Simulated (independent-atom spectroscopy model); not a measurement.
X-ray reflectivity of ZnO / Si

Model calculation of the specular X-ray reflectivity by Parratt recursion with Névot-Croce roughness and Henke factors; no beam divergence or background; θ is the grazing angle of incidence, not 2θ. Photon energy 17479.3 eV; layers from the top.

```tsv
layer	density (g/cm³)	thickness (nm)	roughness of its top (nm)
ZnO	5.38	4.85	0.1
Si	2.33	substrate	0.31
```

(θ (°), log₁₀ R): (0.100, -0.04), (0.150, -0.72), (0.200, -1.12), (0.250, -1.52), (0.300, -1.96), (0.350, -2.48), (0.400, -3.13), (0.450, -3.68), (0.500, -3.49), (0.550, -3.33), (0.600, -3.31), (0.650, -3.41), (0.700, -3.62), (0.750, -3.92), (0.800, -4.34), (0.850, -4.68), (0.900, -4.58), (0.950, -4.40), (1.000, -4.33), (1.050, -4.36), (1.100, -4.48), (1.150, -4.69), (1.200, -4.97), (1.250, -5.22), (1.300, -5.24), (1.350, -5.13), (1.400, -5.06), (1.450, -5.05), (1.500, -5.13), (1.550, -5.27), (1.600, -5.45), (1.650, -5.61), (1.700, -5.68), (1.750, -5.66), (1.800, -5.62), (1.850, -5.61), (1.900, -5.66), (1.950, -5.74), (2.000, -5.86), (2.050, -5.97), (2.100, -6.04), (2.150, -6.07), (2.200, -6.07), (2.250, -6.08), (2.300, -6.11), (2.350, -6.17), (2.400, -6.24), (2.450, -6.32), (2.500, -6.38), (2.550, -6.42)

The reflectivity stays below one half from 0.15° on. Away from its ends the grid shows 4 minima deeper than 0.02 in log₁₀ R, and log₁₀ R is -6.4 at 2.55°.
